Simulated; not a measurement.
input.yaml:

```yaml
crystal:
  lattice:
    - [-2.3176921829, 2.3176921829, 5.3477032152]
    - [2.3176921829, -2.3176921829, 5.3477032152]
    - [2.3176921829, 2.3176921829, -5.3477032152]
  atoms:
    - { symbol: Th, position: [0.0, 0.0, 0.0] }
    - { symbol: Pb, position: [0.5, 0.5, 0.0] }
    - { symbol: Pb, position: [0.75, 0.25, 0.5] }
    - { symbol: Pb, position: [0.25, 0.75, 0.5] }
basis:
  ecutwfc: 420
  ecutrho_ratio: 4
kpoints:
  mp_grid: { grid: [10, 10, 10] }
  band_path:
    path:
      - [[0.0, 0.0, 0.0], [0.0, 0.0, 0.5], [0.25, 0.25, 0.25], [0.0, 0.5, 0.0], [0.0, 0.0, 0.0], [0.5, 0.5, -0.5], [0.29695879, 0.70304121, -0.29695879]]
      - [[-0.29695879, 0.29695879, 0.29695879], [0.0, 0.0, 0.0]]
      - [[0.0, 0.0, 0.5], [-0.09391759, 0.09391759, 0.5]]
      - [[0.5, 0.5, -0.09391759], [0.5, 0.5, -0.5]]
    npoints: 14
hamiltonian:
  xc: pbesol
scf:
  occupations: { method: gaussian, width: 0.05 }
  n_extra_bands: 22
output:
  forces: true
  stress: true
  eigenvalues: true
  populations: true
  hubbard: { sites: [{ species: Th, l: f }] }
  dos: { projected: true, de: 0.02, nscf_kmesh: { grid: [15, 15, 15] } }
  bader: false
```

Launched as:
```sh
dft run input.yaml --threads 4 --pin off --max-ram 4096MiB --backend cpu --events-out ev --progress --plain --runs-dir out
```

This is a trial structure; measured cells of the compound in the Crystallography Open Database are in space group Pm-3m.

Q: What will the run give?

A: Pressure 0.0 GPa, gap on the mesh zero (metallic) (PBEsol, scalar-relativistic).

The output:

```
scf.n_extra_bands = 22 over 27 filled bands (N_el = 54.0): the run solves 49 bands
Pseudopotentials: kind: paw
Pseudopotential: Th, paw, valence charge 12, recommended cutoff 420 eV (normal), Th.paw
Pseudopotential: Pb, paw, valence charge 14, recommended cutoff 420 eV (normal), Pb.paw
Crystal: 4 atoms, lattice volume = 114.905 Å³
Basis set: ecut = 420 eV, 2257 PW (Γ), exchange–correlation on 90×90×90 points (8 copies of the dense FFT grid, shifted against one another)
Bands: 49, of which v1, the nominal top of the filled ones, is band 27 counted from 1 (26 counted from 0)
Symmetry: 16 space group operations
Space group: I4/mmm (ITA 139), of the structure as read, at distance tolerance 4.9e-5 Å
k-points: 102 of 1000
Initial density: superposition of atomic densities (neutral atoms: chi_scale 0, normalization atom), corrected by the library's trained network
Initial wavefunctions: pseudopotential atomic-orbital guess
Functional: x = pbesol(κ = 0.804, μ = 0.12346), c = pbesol(β = 0.046)
```

SCF trace (energy estimate counted from the last row):
```
iteration   ΔE (eV)  density residual (eV)
        1    -0.008                2.72e-2
        2  -2.6e-03                1.06e-2
        3     0.000                3.44e-4
        4   5.3e-05                1.66e-5
        5     0.000                1.82e-6
        6     0.000                1.51e-7
        7     0.000                5.44e-9
```

```
SCF 1 converged in 7 iterations: F = -48321.809207 eV  dr2 = 5.44e-9
NSCF: frozen V_eff on 130 k-points
NSCF: frozen V_eff on 288 k-points
SCF converged after 7 iterations
Free energy (F): -48321.809207 eV
E sigma→0 (E₀):  -48321.806615 eV
Entropy (-TS):   -0.005184 eV (-1.296 meV/atom)
Fermi energy:    13.123429 eV
--- Forces (eV/Å), atoms counted from 1 ---
  atom   1  Th     0.00000000     0.00000000     0.00000000
  atom   2  Pb     0.00000000     0.00000000     0.00000000
  atom   3  Pb     0.00000000     0.00000000     0.00000000
  atom   4  Pb     0.00000000     0.00000000     0.00000000
--- Stress (GPa, compression-positive) ---
        0.015974       0.000000       0.000000
        0.000000       0.015974       0.000000
        0.000000       0.000000      -0.032087
  P = ⅓ Tr σ =  0.0000 GPa ( 0.000 kbar)
--- Löwdin populations: 4 sites ---
  site symbol       q [e]
     0     Th     11.9313
     1     Pb     13.9334
     2     Pb     13.9938
     3     Pb     13.9938
--- Occupation matrices: 1 shell (Löwdin-built; ε = 2.00e-2, provisional) ---
  Th0 f_5F -      Tr n = 0.2613  λ = 0.019 0.023 0.029 0.029 0.042 0.060 0.060
```

Scalar-relativistic only: spin–orbit splittings of the heavy atoms' levels are missing.

Time and hardware: the PBEsol single point behind this (4 atoms in its input) took 62 s on 4 threads (processor not recorded). The program was a development build.
